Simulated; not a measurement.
Input, command and steps of a relaxation.

```yaml
crystal:
  lattice:
    - [4.074959163, 0.0, 0.0]
    - [-2.0374795815, 3.5290181546, 0.0]
    - [0.0, 0.0, 4.6376399495]
  atoms:
    - { symbol: Sr, position: [0.0, 0.0, 0.0] }
    - { symbol: Si, position: [0.6666666667, 0.3333333333, 0.5] }
    - { symbol: Co, position: [0.3333333333, 0.6666666667, 0.5], spin: -0.34 }
basis:
  ecutwfc: 420
kpoints:
  mp_grid: { grid: [12, 12, 10] }
hamiltonian:
  xc: pbe
scf:
  occupations: { method: gaussian, width: 0.1 }
output:
  forces: true
  stress: true
  eigenvalues: true
  populations: true
magnetization:
  spin_polarized: true
relax:
  adjacent_minimum: "off"
  f_tol: 0.01
  max_steps: 60
  cell: { stress_tol: 0.1 }
```

```bash
dft run input.yaml --threads 1 --pin off --max-ram 1331MiB --backend cpu --events-out ev --progress --plain --runs-dir out
```

These are results of an electronic-structure code, DFT PBE, scalar-relativistic, plane waves, PAW, not measurements.

Of 5 frames 4 are shown, positions in Å and forces in eV/Å; the SCF threshold varies from step to step. Steps run on the plane waves of an earlier cell, with a Pulay correction in the pressure. The basis is chosen afresh for the last frame, the zero of the energies, and at times for earlier ones too; energy and pressure step there, also at an unchanged geometry.

```xyz
3
Lattice="4.0750 0.0000 0.0000 -2.0375 3.5290 0.0000 0.0000 0.0000 4.6376" Properties=species:S:1:pos:R:3:forces:R:3 pbc="T T T" step=1 free_energy_over_end_meV_per_atom=22.55 pressure_GPa=-3.22
Sr    0.0000    0.0000    0.0000    0.0000    0.0000    0.0000
Si    2.0375    1.1763    2.3188    0.0000    0.0000    0.0000
Co    0.0000    2.3527    2.3188    0.0000    0.0000    0.0000
3
Lattice="4.0027 0.0000 0.0000 -2.0014 3.4665 0.0000 0.0000 0.0000 4.6862" Properties=species:S:1:pos:R:3:forces:R:3 pbc="T T T" step=2 free_energy_over_end_meV_per_atom=4.41 pressure_GPa=-1.25
Sr    0.0000    0.0000    0.0000    0.0000    0.0000    0.0000
Si    2.0014    1.1555    2.3431    0.0000    0.0000    0.0000
Co    0.0000    2.3110    2.3431    0.0000    0.0000    0.0000
3
Lattice="3.9409 0.0000 0.0000 -1.9704 3.4129 0.0000 0.0000 0.0000 4.7686" Properties=species:S:1:pos:R:3:forces:R:3 pbc="T T T" step=3 free_energy_over_end_meV_per_atom=0.03 pressure_GPa=0.24
Sr    0.0000    0.0000    0.0000    0.0000    0.0000    0.0000
Si    1.9704    1.1376    2.3843    0.0000    0.0000    0.0000
Co    0.0000    2.2753    2.3843    0.0000    0.0000    0.0000
3
Lattice="3.9501 0.0000 0.0000 -1.9751 3.4209 0.0000 0.0000 0.0000 4.7577" Properties=species:S:1:pos:R:3:forces:R:3 pbc="T T T" step=5 free_energy_over_end_meV_per_atom=0.00 pressure_GPa=-0.01
Sr    0.0000    0.0000    0.0000    0.0000    0.0000    0.0000
Si    1.9751    1.1403    2.3788    0.0000    0.0000    0.0000
Co    0.0000    2.2806    2.3788    0.0000    0.0000    0.0000
```

The PBE cell relaxation behind this (3 atoms in its input) took 3.2 min of wall time on one thread (processor not recorded). The program was a development build.
